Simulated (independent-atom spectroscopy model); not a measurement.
X-ray reflectivity of WSe₂ / Si

Model calculation of the specular X-ray reflectivity by Parratt recursion with Névot-Croce roughness and Henke factors; no beam divergence or background; θ is the grazing angle of incidence, not 2θ. Photon energy 6930.3 eV; layers from the top.

```
layer  density (g/cm³)  thickness (nm)  roughness of its top (nm)
 WSe₂             8.17            33.5                       0.59
   Si             2.33       substrate                       0.33
```

(θ (°), log₁₀ R): (0.080, -0.01), (0.110, -0.02), (0.140, -0.02), (0.170, -0.03), (0.200, -0.04), (0.230, -0.04), (0.260, -0.05), (0.290, -0.06), (0.320, -0.07), (0.350, -0.09), (0.380, -0.12), (0.410, -0.19), (0.440, -0.44), (0.470, -0.75), (0.500, -0.89), (0.530, -1.49), (0.560, -1.19), (0.590, -1.30), (0.620, -1.94), (0.650, -1.84), (0.680, -1.58), (0.710, -1.78), (0.740, -2.49), (0.770, -2.29), (0.800, -1.95), (0.830, -2.06), (0.860, -2.65), (0.890, -2.93), (0.920, -2.36), (0.950, -2.29), (0.980, -2.61), (1.010, -3.49), (1.040, -2.94), (1.070, -2.58), (1.100, -2.65), (1.130, -3.16), (1.160, -3.92), (1.190, -3.07), (1.220, -2.84), (1.250, -3.00)

The reflectivity stays below one half from 0.44° on. Away from its ends the grid shows 6 minima deeper than 0.02 in log₁₀ R, and log₁₀ R is -3.0 at 1.25°.
